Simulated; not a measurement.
The cell is COD entry 1533014, as deposited and not checked against the literature; nothing was relaxed. Its inner coordinates are ideal values, not refined ones.

Input and log of a run on Ge2W: DFT, PBE, all-electron LAPW, scalar-relativistic.

Command: `dft run input.yaml --threads 1 --pin off --max-ram 3072MiB --backend cpu --events-out ev --progress --plain --runs-dir out` The run took 4.3 min on 1 thread of Arm Neoverse V1 (shared host), peak memory 1.6 GiB.

```yaml
crystal:
  lattice:
    - [-1.66, 1.66, 4.096]
    - [1.66, -1.66, 4.096]
    - [1.66, 1.66, -4.096]
  atoms:
    - { symbol: Ge, position: [0.3333, 0.3333, 0.0] }
    - { symbol: Ge, position: [0.6667, 0.6667, 0.0] }
    - { symbol: W, position: [0.0, 0.0, 0.0] }
kpoints:
  mp_grid: { grid: [15, 15, 15] }
  band_path:
    path:
      - [0.0, 0.0, 0.0]
      - [0.0, 0.0, 0.5]
      - [0.25, 0.25, 0.25]
      - [0.0, 0.5, 0.0]
      - [0.0, 0.0, 0.0]
      - [0.5, 0.5, -0.5]
      - [0.2910616398, 0.7089383602, -0.2910616398]
      - [-0.2910616398, 0.2910616398, 0.2910616398]
      - [0.0, 0.0, 0.0]
    npoints: 14
scf:
  occupations: { method: fermi_dirac, width: 0.05 }
hamiltonian:
  xc: pbe
  pseudopotentials: { kind: all_electron, lapw: { basis_error: 0.001 } }
output:
  forces: true
  stress: true
  eigenvalues: true
  populations: true
  dos: { projected: true, de: 0.2, e_range: [-14, 8] }
```

The log:

```
Ge: projections on atomic orbitals take those of the free atom 1s2 2s2 2p6 3s2 3p6 3d10 4s2 4p2, of charge +0.00 (hamiltonian.pseudopotentials.projection_atoms)
W: projections on atomic orbitals take those of the free atom 1s2 2s2 2p6 3s2 3p6 3d10 4s2 4p6 4d10 4f14 5s2 5p6 5d4 6s2, of charge +0.00 (hamiltonian.pseudopotentials.projection_atoms)
LAPW: plane waves up to 8.370 Å⁻¹, error target 1.0e-3 eV per atom; small_component_spin mean_spin; Ge in spheres of 1.309 Å, 22 of its electrons in bands, Dirac shells []; W in spheres of 1.407 Å, 38 of its electrons in bands, Dirac shells []
Engine: dft
Pseudopotentials: kind: all_electron
Pseudopotential: Ge, LAPW, valence charge 22, Koelling and Harmon's equation, gaussian nucleus
Pseudopotential: W, LAPW, valence charge 38, Koelling and Harmon's equation, gaussian nucleus
Functional definition: PBE
  parameter kappa = 0.804
  parameter beta = 0.06672455060314922
  exchange = pbe_x(kappa = kappa, mu = beta*pi^2/3)
  correlation = pbe_c(beta = beta)
Crystal: 3 atoms, lattice volume = 45.148 Å³
Basis set: ecut = 266.9205731066831 eV, 447 PW (Γ), FFT grids on a1+a3, a2+a3, a3, exchange–correlation at level 2
Bands: 50, of which v1, the nominal top of the filled ones, is band 41 counted from 1 (40 counted from 0)
Symmetry: 16 space group operations
Space group: I4/mmm (ITA 139), of the structure as read, at distance tolerance 3.6e-5 Å
k-points: 288 of 3375
Non-local potential: Ge, projectors of the file, none
Non-local potential: W, projectors of the file, none
Initial density: superposition of atomic densities (chi_scale 0.1, normalization cell, long waves kept (reshape's long-wave potential 0.00 eV rms))
Initial wavefunctions: plane waves of lowest kinetic energy (no species holds an atomic orbital)
Functional: x = pbe(κ = 0.804, μ = 0.2195149727645171), c = pbe(β = 0.06672455060314922)
iter 1 solved again at ethr=2.36e-4 eV; its pass at ethr=1.00e-1 eV (dr2=1.94e-1 eV) is discarded
SCF iter   1: F=—  HF=-553434.774225 eV  |F-HF|=—  |Δ(HF+E_count)|=         —  Δρ=2.24e-2  dr2=1.94e-1  ethr=2.36e-4  ⟨swp⟩=3.0  Hψ=90906  notcnv=0
preconditioner: auto → Kerker (q_TF=auto, 3.014 Å⁻¹)  [metal: Δε(μ)=0.003 eV  Ē_g=27.333 eV  σ=0.050 eV  W_gap=0.01  n_scr=22 (ndim 8)  ℏωp=40.6 eV  f_vac=0.000  D(μ)=0.83/eV (n_scr^D=2)]
SCF iter   2: F=—  HF=-553434.620362 eV  |F-HF|=—  |Δ(HF+E_count)|=   1.54e-1  Δρ=1.47e-2  dr2=1.29e-1  ethr=2.36e-4  ⟨swp⟩=2.0  Hψ=44788  notcnv=0
SCF iter   3: F=—  HF=-553434.589691 eV  |F-HF|=—  |Δ(HF+E_count)|=   3.07e-2  Δρ=9.12e-3  dr2=4.14e-2  ethr=1.57e-4  ⟨swp⟩=2.0  Hψ=42587  notcnv=0
SCF iter   4: F=—  HF=-553434.581127 eV  |F-HF|=—  |Δ(HF+E_count)|=   8.56e-3  Δρ=4.25e-3  dr2=1.41e-2  ethr=5.04e-5  ⟨swp⟩=2.0  Hψ=42410  notcnv=0
SCF iter   5: F=—  HF=-553434.580321 eV  |F-HF|=—  |Δ(HF+E_count)|=         —  Δρ=1.90e-3  dr2=1.98e-3  ethr=1.72e-5  ⟨swp⟩=2.0  Hψ=42531  notcnv=0
the basis was enlarged: its passes take 228.2 KiB over the memory plan, 1 of 1 planned eigensolver slots
iter 6 solved again at ethr=2.39e-7 eV; its pass at ethr=2.42e-6 eV (dr2=1.96e-4 eV) is discarded
SCF iter   6: F=—  HF=-553434.578754 eV  |F-HF|=—  |Δ(HF+E_count)|=   1.57e-3  Δρ=5.50e-4  dr2=1.96e-4  ethr=2.39e-7  ⟨swp⟩=2.0  Hψ=71540  notcnv=0
SCF iter   7: F=—  HF=-553434.578730 eV  |F-HF|=—  |Δ(HF+E_count)|=   2.38e-5  Δρ=3.34e-4  dr2=6.76e-5  ethr=2.39e-7  ⟨swp⟩=2.0  Hψ=42378  notcnv=0
SCF iter   8: F=—  HF=-553434.578719 eV  |F-HF|=—  |Δ(HF+E_count)|=   1.13e-5  Δρ=1.22e-4  dr2=1.09e-5  ethr=8.25e-8  ⟨swp⟩=2.0  Hψ=42378  notcnv=0
SCF iter   9: F=—  HF=-553434.578717 eV  |F-HF|=—  |Δ(HF+E_count)|=   1.50e-6  Δρ=2.69e-5  dr2=4.50e-7  ethr=1.33e-8  ⟨swp⟩=2.0  Hψ=42380  notcnv=0
SCF iter  10: F=-553434.578717 eV  HF=-553434.578717 eV  |F-HF|=9.43e-9  |Δ(HF+E_count)|=   4.63e-8  Δρ=8.62e-6  dr2=2.51e-8  ethr=5.49e-10  ⟨swp⟩=2.0  Hψ=42378  notcnv=0
SCF 1 converged in 10 iterations: F = -553434.578717 eV  dr2 = 2.51e-8
NSCF: frozen V_eff on 113 k-points
SCF converged after 10 iterations
Free energy (F): -553434.578717 eV
Harris-Foulkes:  -553434.578717 eV  (|F-HF|=9.43e-9)
Internal energy: -553434.571386 eV  (E = F + TS)
E sigma→0 (E₀):  -553434.575052 eV
Entropy (-TS):   -0.007331 eV (-2.444 meV/atom)
Fermi energy:    21.544964 eV
--- Per-component energies (eV) ---
  E_band       = -3891.446481
  E_kinetic    = 608511.894144
  E_xc         = -13177.755565
  E_electrostatic = -1148768.709965  (all electrons and nuclei)
  E_smearing   = -0.007331  (= −TS)
  E_closure    = 0.000000  (closes the sum)
  E_atoms      = -553414.388458  (free atoms, spherical and without spin; not in F)
  Σ components = -553434.578717   (vs F -553434.578717, Δ=0.00e0)
  Basis errors (estimates in eV, not in F): energy 2.6e-4 per atom: plane waves 2.2e-4 (1.2e-4 summed), levels above the bands 4.0e-93, relativity 3.3e-8, radial functions 3.5e-5, core shells 1.1e-6; eigenvalues (radial functions only) 9.0e-6; not estimated: angular momenta, meshes, grids; target (lapw.basis_error) 1.0e-3; muffin-tin radii Ge 1.309 Å, W 1.407 Å
--- Forces (eV/Å), atoms counted from 1 ---
  atom   1  Ge    -0.00000000     0.00000000     0.57885275
  atom   2  Ge    -0.00000000    -0.00000000    -0.57885275
  atom   3  W     -0.00000000     0.00000000     0.00000000
  max |Σ_I F_I| component: 2.22e-16 eV/Å
--- Stress (GPa, compression-positive) ---
        4.080301       0.000000       0.000000
        0.000000       4.080301      -0.000000
        0.000000      -0.000000       4.792356
  P = ⅓ Tr σ = 4.3177 GPa (43.177 kbar)
--- Band table (eV; the first three rows and the last of 288) ---
  k-point 0: bands = ["-211.6021", "-211.5764", "-211.5676", "-211.5571", "-211.5571", "-142.3235", "-142.3230", "-89.4593", "-89.4593", "-89.4572", "-89.4572", "-89.4508", "-89.4478", "-52.4461", "-16.7284", "-16.6902", "-16.6902", "-6.7569", "-6.7569", "-6.7354", "-6.7352", "-6.7230", "-6.7230", "-6.7112", "-3.3150", "-3.3089", "-3.2556", "-3.2545", "-3.2545", "-3.2274", "-3.2028", "-3.2007", "-3.2007", "-3.1535", "7.3960", "15.2712", "16.6505", "18.7513", "18.9325", "18.9325", "22.2947", "23.6912", "25.0901", "25.0901", "25.5163", "26.2611", "26.7819", "26.7819", "28.7917", "35.9976"]
  k-point 1: bands = ["-211.6021", "-211.5764", "-211.5676", "-211.5571", "-211.5571", "-142.3235", "-142.3230", "-89.4593", "-89.4592", "-89.4573", "-89.4571", "-89.4508", "-89.4479", "-52.4457", "-16.7271", "-16.6963", "-16.6957", "-6.7570", "-6.7569", "-6.7353", "-6.7350", "-6.7231", "-6.7230", "-6.7113", "-3.3162", "-3.3056", "-3.2588", "-3.2583", "-3.2541", "-3.2226", "-3.2099", "-3.2012", "-3.1933", "-3.1523", "7.5299", "15.3979", "16.3887", "18.6494", "18.7785", "19.2703", "21.7262", "23.3739", "24.8818", "25.1488", "25.4751", "26.0097", "27.2525", "27.5174", "29.8051", "34.0267"]
  k-point 2: bands = ["-211.6021", "-211.5764", "-211.5676", "-211.5571", "-211.5571", "-142.3235", "-142.3230", "-89.4594", "-89.4590", "-89.4576", "-89.4571", "-89.4506", "-89.4479", "-52.4446", "-16.7236", "-16.7133", "-16.7114", "-6.7572", "-6.7571", "-6.7350", "-6.7345", "-6.7233", "-6.7231", "-6.7114", "-3.3221", "-3.2968", "-3.2662", "-3.2624", "-3.2522", "-3.2160", "-3.2143", "-3.2034", "-3.1861", "-3.1483", "7.9252", "15.7402", "15.9112", "17.9657", "18.8678", "19.8144", "20.4467", "22.9846", "24.8155", "25.2694", "25.3556", "25.8008", "28.1541", "29.0169", "30.8055", "32.3513"]
  k-point 287: bands = ["-211.6021", "-211.5764", "-211.5676", "-211.5571", "-211.5571", "-142.3234", "-142.3231", "-89.4594", "-89.4594", "-89.4571", "-89.4571", "-89.4494", "-89.4492", "-52.4458", "-16.7360", "-16.6966", "-16.6897", "-6.7570", "-6.7567", "-6.7353", "-6.7349", "-6.7234", "-6.7233", "-6.7115", "-3.3411", "-3.3165", "-3.3080", "-3.2909", "-3.2869", "-3.1960", "-3.1728", "-3.1678", "-3.1604", "-3.1504", "9.3119", "10.7236", "18.3340", "19.1663", "20.6132", "20.9350", "21.0035", "21.1582", "22.5088", "24.6241", "25.6560", "28.7444", "29.7446", "30.2911", "30.4300", "32.2478"]
--- Löwdin populations: 3 sites ---
  site symbol       q [e]
     0     Ge     32.0503
     1     Ge     32.0503
     2      W     73.7622
  spilling = 0.000995 (of n_electrons = 138.000000)
```
